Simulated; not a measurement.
Eu: computed property card

Eu:
```cif
data_Eu2
_chemical_formula_sum 'Eu2'
_space_group_name_H-M_alt 'P 1'
_space_group_IT_number 1
_cell_length_a 3.96101
_cell_length_b 3.96101
_cell_length_c 6.25570
_cell_angle_alpha 90.000
_cell_angle_beta 90.000
_cell_angle_gamma 120.000
loop_
_space_group_symop_operation_xyz
  'x, y, z'
loop_
_atom_site_label
_atom_site_type_symbol
_atom_site_fract_x
_atom_site_fract_y
_atom_site_fract_z
_atom_site_occupancy
Eu1 Eu 0.66667 0.33333 0.75000 1
Eu2 Eu 0.33333 0.66667 0.25000 1
```
The run started spin-polarised and ended ferromagnetic.

Space group P6_3/mmc (No. 194), hcp (Mg type); conventional cell a = b = 3.9610 Å, c = 6.2557 Å, α = β = 90.00°, γ = 120.00°.

Method: DFT-r²SCAN+D4 with PAW potentials. The cell and atoms are relaxed at this level. Other levels are named where they apply.

Cell and energy:

Volume per atom: 42.50 Å³
Density: 5.94 g/cm³

Electronic structure:

- Electronic character = metallic (no gap)
- Density of states at the Fermi level = 1.9 states/eV per atom (mean over ±0.08 eV)

Magnetism:

Magnetic order: ferromagnetic
Net moment: 8.18 μB per atom

The first step of the workflow began from a Materials Project structure, measured or hypothetical; the Crystallography Open Database copy checked does not list it. It is not the phase usual at ambient conditions (space group No. 229). Symmetry was held in the r²SCAN+D4 relaxation; whether a distortion lowers the energy is not shown. The final state is ferromagnetic, chosen from 5 collinear starts compared on coarse meshes (ties went to the first, and starts can fall back to one state), not a proven ground state. The 4f shell is in the valence, and the state reached may lie above the lowest one. Other orbital occupations within this spin state were not tried. No Hubbard U is applied. The pairwise dispersion correction was not fitted to metals. Axis ratios of metals converge slowly with the k-mesh, so a and c are less sure than the volume. Spin–orbit coupling is left out wherever it is not named.

Potentials: the earlier of the program's two PAW sets. The files were generated under PBE; for other functionals the program regenerates the frozen cores, and for LDA and PBEsol the local potential too.
